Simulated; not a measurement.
Input file for the unnamed code:

Unnamed-code input:
```yaml
crystal:
  lattice:
    - [0.0, 1.807455, 1.807455]
    - [1.807455, 0.0, 1.807455]
    - [1.807455, 1.807455, 0.0]
  atoms:
    - { symbol: Cu, position: [0.0, 0.0, 0.0] }
kpoints:
  mp_grid: { grid: [16, 16, 16] }
hamiltonian:
  xc: r2scan
  pseudopotentials: { kind: paw }
scf:
  occupations: { method: gaussian, width: 0.1 }
relax:
  f_tol: 0.02
  max_steps: 150
  cell: {}
output: { eigenvalues: true }
```

Output (shortened):

```
Relaxation: its limit of steps is 150 (relax.max_steps)
Pseudopotentials: kind: paw
Pseudopotential: Cu, paw, valence charge 19
Functional definition: r2SCAN
Crystal: 1 atoms, lattice volume = 11.810 Å³
Basis set: ecut = 500 eV, 307 PW (Γ), exchange–correlation on 80×80×80 points (64 copies of the dense FFT grid, shifted against one another)
Bands: 14, of which v1, the nominal top of the filled ones, is band 10 counted from 1 (9 counted from 0)
Symmetry: 48 space group operations
Space group: Fm-3m (ITA 225), of the structure as read, at distance tolerance 2.3e-5 Å
k-points: 145 of 4096
PAW frozen core: Cu, regenerated for the run's functional
Initial wavefunctions: pseudopotential atomic-orbital guess
Eigensolver: davidson
Functional: x = r2scan, c = r2scan; τ floored in thin density (d = 2e-4 eV/Å³)
all-band conjugate gradients solve this SCF's bands
SCF 1 converged in 6 iterations: F = -6631.232923 eV  dr2 = 4.75e-8
relax step   1: F+E_penalty+E_count = -6631.23292334 eV  Δ(F+E_penalty+E_count) = +0.000e0 eV  max|allowed force component| = 0.000e0 eV/Å  Δτ_max = 0.0000 Å  P = -4.699 GPa  Ω = 11.810 Å³  (6 SCF iters, dr2 threshold 1.00e-7 eV, accepted)
density extrapolation: transplant  |δρ|_rms = 6.239e-2 e/Å³  SAD shift = 5.562e-2 e/Å³
Crystal: 1 atoms, lattice volume = 11.620 Å³
Basis set: ecut = 500 eV, 283 PW (Γ), exchange–correlation on 80×80×80 points (64 copies of the dense FFT grid, shifted against one another)
Initial density: handed on by an earlier stage of this run
Initial wavefunctions: those handed on with the density
SCF 2 converged in 7 iterations: F = -6631.237210 eV  dr2 = 9.66e-9
relax step   2: F+E_penalty+E_count = -6631.23721038 eV  Δ(F+E_penalty+E_count) = -4.287e-3 eV  max|allowed force component| = 0.000e0 eV/Å  Δτ_max = 0.0000 Å  P = -2.346 GPa  Ω = 11.620 Å³  energy of the carried Pulay correction = +9.969e-5 eV  (7 SCF iters, …
density extrapolation: transplant  |δρ|_rms = 6.378e-2 e/Å³  SAD shift = 5.502e-2 e/Å³
Crystal: 1 atoms, lattice volume = 11.437 Å³
SCF 3 converged in 7 iterations: F = -6631.238580 eV  dr2 = 6.62e-9
relax step   3: F+E_penalty+E_count = -6631.23857978 eV  Δ(F+E_penalty+E_count) = -1.369e-3 eV  max|allowed force component| = 0.000e0 eV/Å  Δτ_max = 0.0000 Å  P = +0.158 GPa  Ω = 11.437 Å³  energy of the carried Pulay correction = +1.975e-4 eV  (7 SCF iters, …
density extrapolation: transplant  |δρ|_rms = 6.515e-2 e/Å³  SAD shift = 3.463e-3 e/Å³
Crystal: 1 atoms, lattice volume = 11.449 Å³
SCF 4 converged in 4 iterations: F = -6631.238579 eV  dr2 = 2.16e-9
relax step   4: F+E_penalty+E_count = -6631.23857906 eV  Δ(F+E_penalty+E_count) = +7.166e-7 eV  max|allowed force component| = 0.000e0 eV/Å  Δτ_max = 0.0000 Å  P = -0.005 GPa  Ω = 11.449 Å³  energy of the carried Pulay correction = +1.913e-4 eV  (4 SCF iters, …
Crystal: 1 atoms, lattice volume = 11.449 Å³
Initial wavefunctions: pseudopotential atomic-orbital guess (no wavefunctions were taken with the density)
SCF 5 converged in 5 iterations: F = -6631.238415 eV  dr2 = 7.04e-12
relax step   5: F+E_penalty+E_count = -6631.23841494 eV  Δ(F+E_penalty+E_count) = +1.641e-4 eV  max|allowed force component| = 0.000e0 eV/Å  Δτ_max = 0.0000 Å  P = -0.030 GPa  Ω = 11.449 Å³  stress off target by 2.96e-2 GPa  SCF on the basis re-selected at …
SCF converged after 5 iterations
Stability not checked: this state was not tested for a lower state beside it, because too few of the mixer's solves of this state at the end of the SCF gave a …
Free energy (F): -6631.238415 eV
Harris-Foulkes:  -6631.238415 eV  (|F-HF|=2.73e-11)
Internal energy: -6631.236898 eV  (E = F + TS)
E sigma→0 (E₀):  -6631.237656 eV
Entropy (-TS):   -0.001517 eV (-1.517 meV/atom)
Fermi energy:    17.204192 eV
--- Per-component energies (eV) ---
  E_band       = -374.996728
  E_kinetic    = 300.030414
  E_local      = -4003.539471  (includes V_loc(G=0)·N_el)
  E_nonlocal   = 395.378743
  E_hartree    = 1770.068304
  E_xc         = -83.928673
  E_vxc        = -124.868446  (∫ρ·V_xc dr)
  E_paw        = -1678.127822  (= ΣΔE_a)
  E_vpaw       = -491.126126  (= ΣTr[D̂ρ^β])
  E_aug_tail   = 0.000154  (compensation charges beyond the density's cutoff)
  E_vtau       = 8.991465  (kinetic-family band-sum trace: ∫τ·v_τ [+ j·A + Jᵃ·Aᵃ] dr)
  E_ewald      = -3330.817438
  E_core_change = -0.301108  (= ΣΔE_core)
  E_smearing   = -0.001517  (= −TS)
  E_closure    =  0.000000  (closes the sum)
  Σ components = -6631.238415   (vs F -6631.238415, Δ=0.00e0)
--- Forces (eV/Å), atoms counted from 1 ---
  atom   1  Cu     0.00000000     0.00000000     0.00000000
  max |Σ_I F_I| component: 0.0 eV/Å
--- Stress (GPa, compression-positive) ---
       -0.029626       0.000000       0.000000
        0.000000      -0.029626       0.000000
        0.000000       0.000000      -0.029626
  P = ⅓ Tr σ = -0.0296 GPa (-0.296 kbar)
  The stress holds the Pulay correction. Without it, at fixed plane waves, as pw.x and ABINIT print it: P = -0.1139 GPa
  The stress includes an estimate of the error left by incomplete SCF convergence (largest component -0.0001 GPa).
--- Band table (eV; the first three rows and the last of 145) ---
  k-point 0: bands = ["-99.2758", "-55.0294", "-55.0294", "-55.0294", "7.2604", "14.0321", "14.0321", "14.0321", "14.8948", "14.8948", "40.8799", "43.9685", "43.9685", "43.9685"]
  k-point 1: bands = ["-99.2752", "-55.0342", "-55.0301", "-55.0301", "7.4120", "13.9986", "14.0610", "14.0610", "14.8833", "14.8833", "40.0476", "42.3031", "43.4895", "43.4895"]
  k-point 2: bands = ["-99.2734", "-55.0477", "-55.0321", "-55.0321", "7.8604", "13.9099", "14.1321", "14.1321", "14.8636", "14.8636", "37.0993", "41.6582", "42.6849", "42.6849"]
  k-point 144: bands = ["-99.2543", "-55.1122", "-55.1122", "-55.0774", "12.7786", "13.4583", "13.4583", "14.8489", "15.6832", "23.8015", "23.8015", "25.9621", "26.8586", "47.0178"]
  band table: 14 of 14 bands, residual norms ≤ 1.0e-3 eV
--- Relaxed structure (4 steps of the walk, 4 accepted, 1 SCFs on fresh bases) ---
  F+E_penalty+E_count = -6631.23841494 eV   max|allowed force component| = 0.000e0 eV/Å   (the final SCF, on the basis selected at the relaxed cell)
to start a new deck from the relaxed geometry:
  cell:  # Å, volume = 11.4486 Å³
    - [0.0, 1.7888521861306523, 1.7888521861306523]
    - [1.7888521861306523, 0.0, 1.7888521861306523]
    - [1.7888521861306523, 1.7888521861306523, 0.0]
  atoms:
    - { symbol: Cu, position: [0.0, 0.0, 0.0] }
```

Cost: about 14 core-seconds (a rough figure) on shared cores.

Symmetry was held in the r²SCAN relaxation. No spin polarisation was allowed.

Potentials: the later of the program's two PAW sets.

The unnamed code is a plane-wave DFT program.
